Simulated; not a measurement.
LaNbN$_{3}$:
```xyz
5
Lattice="4.0630 0.0000 0.0000 0.0000 4.0630 0.0000 0.0000 0.0000 4.0630" Properties=species:S:1:pos:R:3 pbc="T T T"
La     0.0000     0.0000     0.0000
Nb     2.0315     2.0315     2.0315
N      2.0315     2.0315     0.0000
N      2.0315     0.0000     2.0315
N      0.0000     2.0315     2.0315
```

Relaxed with PBEsol. Special points in fractions of this cell's reciprocal vectors: Γ (0.000, 0.000, 0.000); X (0.000, 0.500, 0.000); M (0.500, 0.500, 0.000); R (0.500, 0.500, 0.500).

Task: List the band energies nearest the Fermi level at these points for the unnamed program at the PBEsol level (PAW).

Result: In eV from the Fermi level; about four levels below and three above (degenerate sets whole), none deeper than 8.9 eV; points with the same levels are listed once.

| k | below | above |
|---|---|---|
| Γ | -2.02 -2.02 -2.02 -1.05 -1.05 -1.05 | 0.61 0.61 0.61 |
| X | -2.64 -2.64 -2.45 -2.11 | 0.22 0.22 0.91 |
| M | -3.54 -3.54 -1.11 -1.11 -0.55 | 0.53 3.14 3.14 |
| R | -4.35 -3.89 -3.89 -3.89 | 0.57 0.57 0.57 |

Space group Pm-3m (cubic perovskite). The start of the workflow was typed in or built on a structure type; neither database checked (COD, Materials Project) lists it. Its standing as an ambient phase is unchecked. The PBEsol relaxation kept the symmetry of its start. At this level the phase is dynamically unstable (imaginary phonons). The workflow began spin-polarised and lost its moments. Scalar-relativistic: spin–orbit coupling is off unless named, which matters more the heavier the elements.

Potentials: the earlier of the program's two PAW sets. The files were generated under PBE; for other functionals the program regenerates the frozen cores, and for LDA and PBEsol the local potential too.
